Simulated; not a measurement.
A starting guess for AlNi:

```xyz
2
Lattice="2.9550 0.0000 0.0000 0.0000 2.9550 0.0000 0.0000 0.0000 2.9550" Properties=species:S:1:pos:R:3 pbc="T T T"
Al     0.0000     0.0000     0.0000
Ni     1.4775     1.4775     1.4775
```
Starting moments (μB, in the order of the atoms Al Ni): 0.0 2.0.

Question: What pressure does DFT-r²SCAN with PAW potentials find here?

Answer: -13.4 GPa.

Question: Cell and atoms are relaxed under the start's symmetry. What changes?

Answer: The volume shrinks by 8.9 % and the energy changes by -52 meV/atom; space group Pm-3m. Structure at the end of this first relaxation, on an 11×11×11 k-mesh:
```xyz
2
Lattice="2.8647 0.0000 0.0000 0.0000 2.8647 0.0000 0.0000 0.0000 2.8647" Properties=species:S:1:pos:R:3 pbc="T T T"
Al     0.0000     0.0000     0.0000
Ni     1.4324     1.4324     1.4324
```

The r²SCAN relaxation kept the symmetry of its start. The workflow began spin-polarised and lost its moments.

Potentials: the later of the program's two PAW sets.
